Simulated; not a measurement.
Structures of CsAsF4: which is lowest?

Plane-wave DFT with scalar-relativistic PAW potentials, cutoff 420 eV, Γ-centred meshes chosen by cell and gap, Gaussian smearing with energies taken to zero width. Every cell was relaxed (cell and atoms) in a run of its own, within the symmetry of its start. Functional: PBE.

Relaxed structures (starts from databases or built by putting these elements on another compound's sites):
A. P4/mmm, 6 atoms in the computed cell, a = 4.204 Å, c = 6.841 Å; sites (symmetry × multiplicity) Cs 4/mmm × 1, As 4/mmm × 1, F 4mm × 2 + mmm. × 2; start: built
B. I4_1/amd, 12 atoms in the computed cell, a = 8.912 Å, c = 8.274 Å; sites (symmetry × multiplicity) Cs -4m2 × 4, As -4m2 × 4, F .m. × 16; start: built

Question: Rank them by energy. Could pressure change the order?

Answer:
```csv
structure,group,E − E(lowest) (meV/atom),V (Å³/atom),gap on mesh (eV)
A,P4/mmm,0.0,20.15,1.93
B,I4_1/amd,53,27.38,3.98
```

A is lowest, 53 meV/atom under B. The lowest is also the densest of these, so pressure wouldn't bring one of the others in at first order. Other structures may lie lower than all of these, and vibrations aren't counted.

Spin-orbit coupling is left out, which matters for the bands of heavy elements.

Time and hardware: of two timed runs behind this (PBE cell relaxation; inputs of 6 to 12 atoms), the shorter needed 34 s of wall time and the longer 73 s, on one thread of Arm Neoverse V1 or Intel Xeon 6975P-C (Granite Rapids). The hosts were shared with other jobs. The program was a development build.
